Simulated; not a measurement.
A relaxed hypothetical structure of SiC. Space group Cmc2₁ (No. 36). All values below come from r2SCAN (plane waves to 500 eV, PAW, scalar-relativistic).

```cif
data_C2Si2
_chemical_formula_sum 'C2 Si2'
_space_group_name_H-M_alt 'P 1'
_space_group_IT_number 1
_cell_length_a 3.07183
_cell_length_b 3.07183
_cell_length_c 4.81460
_cell_angle_alpha 90.000
_cell_angle_beta 90.000
_cell_angle_gamma 126.676
loop_
_space_group_symop_operation_xyz
  'x, y, z'
loop_
_atom_site_label
_atom_site_type_symbol
_atom_site_fract_x
_atom_site_fract_y
_atom_site_fract_z
_atom_site_occupancy
C1 C 0.61377 0.38623 0.53103 1
C2 C 0.38623 0.61377 0.03103 1
Si1 Si 0.08711 0.91289 0.22521 1
Si2 Si 0.91289 0.08711 0.72521 1
```

```yaml
volume_per_atom: 9.11 Å³
band_gap: zero (metallic)
Density of states at the Fermi level: about 0.11 states/eV/atom (0.05 eV Fermi–Dirac broadening, 19×19×10 k-mesh)
shortest_distances: C–Si 1.89 Å; Si–Si 2.59 Å; C–C 2.71 Å
k-mesh: 19×19×10
```

Band energies at high-symmetry points (eV from the Fermi level; labels of this space group; no spin-orbit coupling), from −5 eV up to 3.4 eV:

```csv
point,energies
Γ,-2.75 -0.71 -0.62 -0.30 0.20 3.40
Y,-2.70 -0.03
C0,-3.31 -1.14
Σ0,-3.31 -1.14
Z,-1.82 -1.82 -0.19 -0.19
A0,-1.51 -1.51
E0,-1.51 -1.51
T,-3.07 -3.07 -1.64 -1.64 2.78 2.78
```

The run was not spin-polarised.

It was reached from a disturbed copy of a P6₃/mmc (No. 194) cell (NiAs type), against which it lies -0.66 eV/atom.

The first start was generated by placing the elements on the sites of a structure type. Each atom here has five neighbours of the other element, unlike in the known SiC polytypes, which are tetrahedral semiconductors. One of these has space group No. 186.
